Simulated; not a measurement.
TiC:
```
CELL_PARAMETERS angstrom
      4.21375     0.00000     0.00000
      0.00000     4.21375     0.00000
      0.00000     0.00000     4.21375
ATOMIC_POSITIONS crystal
  Ti 0.00000 0.50000 0.50000
  Ti 0.50000 0.00000 0.50000
  Ti 0.50000 0.50000 0.00000
  C  0.50000 0.00000 0.00000
  C  0.00000 0.50000 0.00000
  C  0.00000 0.00000 0.50000
```

Relaxed with PBEsol. Special points in fractions of this cell's reciprocal vectors: Γ (0.000, 0.000, 0.000); X (0.000, 0.500, 0.000); M (0.500, 0.500, 0.000); R (0.500, 0.500, 0.500).

Task: List the band energies nearest the Fermi level at these points for PBEsol (plane waves, PAW).

Result: In eV from the Fermi level; about four levels below and three above (degenerate sets whole), none deeper than 8.9 eV; points with the same levels are listed once.

```
k                                below           above
-  -----------------------------------  --------------
Γ  -2.35 -2.35 -2.35 -0.68 -0.68 -0.68  0.53 0.53 0.53
X              -1.55 -0.87 -0.87 -0.31  0.03 0.14 0.14
M              -1.57 -1.57 -0.56 -0.08  0.90 0.90 2.41
R  -4.41 -4.41 -4.41 -2.94 -2.94 -2.94  0.46 0.46 0.46
```

Space group Pm-3m. The start of the workflow was typed in or built on a structure type; neither database checked (COD, Materials Project) lists it. It is not the phase usual at ambient conditions (space group No. 225). Symmetry was held in the PBEsol relaxation; whether a distortion lowers the energy is not shown. The run is not spin-polarised. Its formation energy is positive at this level, so the cell may be metastable or incomplete.

Potentials: the earlier of the program's two PAW sets. The files were generated under PBE; for other functionals the program regenerates the frozen cores, and for LDA and PBEsol the local potential too.
